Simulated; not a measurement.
Ca3BiN (anti-perovskite)

```yaml
crystal:
  lattice:
    - [4.88522, 0.00000, 0.00000]
    - [0.00000, 4.88522, 0.00000]
    - [0.00000, 0.00000, 4.88522]
  atoms:
    - { symbol: Ca, position: [0.50000, 0.00000, 0.50000] }
    - { symbol: Ca, position: [0.00000, 0.50000, 0.50000] }
    - { symbol: Ca, position: [0.50000, 0.50000, 0.00000] }
    - { symbol: Bi, position: [0.00000, 0.00000, 0.00000] }
    - { symbol: N, position: [0.50000, 0.50000, 0.50000] }
```

In each cell atom 5 (N, nearest neighbour Ca at 2.443 Å; its periodic images, 4.9 Å or more away, move with it) moves by s·(0.577, 0.577, 0.577) (along Cartesian [111]), the rest being held.

Method: r2SCAN (plane waves to 500 eV, PAW, scalar-relativistic). k mesh 6×6×6 (Γ-centred), Fermi-Dirac smearing 0.05 eV. Energies are smeared free energies. Ca3BiN was relaxed with its symmetry unable to fall. Spin-orbit coupling is left out, though Bi is heavy. ΔE is measured from the undisplaced structure.

```json
[
 {"s (Å)": "-0.240", "ΔE (meV/cell)": "130.5"},
 {"s (Å)": "-0.192", "ΔE (meV/cell)": "83.3"},
 {"s (Å)": "-0.144", "ΔE (meV/cell)": "withheld"},
 {"s (Å)": "-0.096", "ΔE (meV/cell)": "20.8"},
 {"s (Å)": "-0.048", "ΔE (meV/cell)": "5.2"},
 {"s (Å)": "0.000", "ΔE (meV/cell)": "0.0"},
 {"s (Å)": "0.048", "ΔE (meV/cell)": "5.2"},
 {"s (Å)": "0.096", "ΔE (meV/cell)": "20.8"},
 {"s (Å)": "0.144", "ΔE (meV/cell)": "withheld"},
 {"s (Å)": "0.192", "ΔE (meV/cell)": "83.3"},
 {"s (Å)": "0.240", "ΔE (meV/cell)": "130.5"}
]
```

### Question
Fit an even polynomial form (powers 2, 4) to the given rows and predict ΔE at s = 0.144.

### Answer
Least squares on the 9 given rows: ΔE = (2251)·s² + (252.5)·s⁴, in meV/cell with s in Å; root-mean-square residual 0.02 meV/cell. At 0.144 the fit gives 46.8 meV/cell; the calculation gives 46.8 meV/cell, the same to the digits shown. The quadratic term alone would give 46.7 meV/cell.

(A displaced cell: forces are minus the slopes of the energy, force constants its curvatures, and phonons follow from these.)
